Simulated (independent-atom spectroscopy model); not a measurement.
Photoelectron survey of CrReO₄

Material: CrReO₄, density 8.177 g/cm³ (from a cell in the Crystallography Open Database). Simulated survey. Each area is atoms × Dirac-Hartree-Slater cross section × dipole angular factor (unpolarised light) × TPP-2M mean free path, with flat transmission and tabulated elemental binding energies, so there are no chemical shifts. The TPP-2M gap parameter is set to 0, which shortens the paths if the solid is an insulator. At this photon energy non-dipole terms are ignored and TPP-2M is extrapolated. Listed are full shells bound by more than 14 eV, with kinetic energy above 150 eV and area above 1 % of the strongest (a doublet is listed only if both partners pass the cuts on binding and kinetic energy, and then whole if its stronger partner passes 1 %); Auger lines and the 2s levels of N, O and F are left out, and shallow levels are bands in real solids.

Conditions: photon energy 5414.7 eV, 54.7° between source and analyser.

| binding energy (eV) | assignment | relative intensity |
| --- | --- | --- |
| 34.6 | Re 5p3/2 | 4.4 |
| 40.5 | Re 4f7/2 | 3.2 |
| 42.2 | Cr 3p | 1.5 |
| 42.9 | Re 4f5/2 | 2.6 |
| 45.6 | Re 5p1/2 | 2.5 |
| 74.1 | Cr 3s | 2.0 |
| 83.0 | Re 5s | 2.5 |
| 260.5 | Re 4d5/2 | 24.2 |
| 273.9 | Re 4d3/2 | 17.9 |
| 446.8 | Re 4p3/2 | 27.1 |
| 518.7 | Re 4p1/2 | 14.6 |
| 532.0 | O 1s | 14.4 |
| 574.1 | Cr 2p3/2 | 7.4 |
| 583.8 | Cr 2p1/2 | 3.9 |
| 625.4 | Re 4s | 11.9 |
| 696.0 | Cr 2s | 13.3 |
| 1883.0 | Re 3d5/2 | 100.0 |
| 1949.0 | Re 3d3/2 | 72.6 |
| 2367.0 | Re 3p3/2 | 79.6 |
| 2682.0 | Re 3p1/2 | 37.5 |
| 2932.0 | Re 3s | 24.8 |

Question: How do the shares of the listed intensity compare with the atomic fractions?

Answer: Re: 90.9 % of the intensity, 16.7 % of the atoms; Cr: 6.0 % of the intensity, 16.7 % of the atoms; O: 3.1 % of the intensity, 66.7 % of the atoms. Subshell cross sections and mean free paths differ from peak to peak.
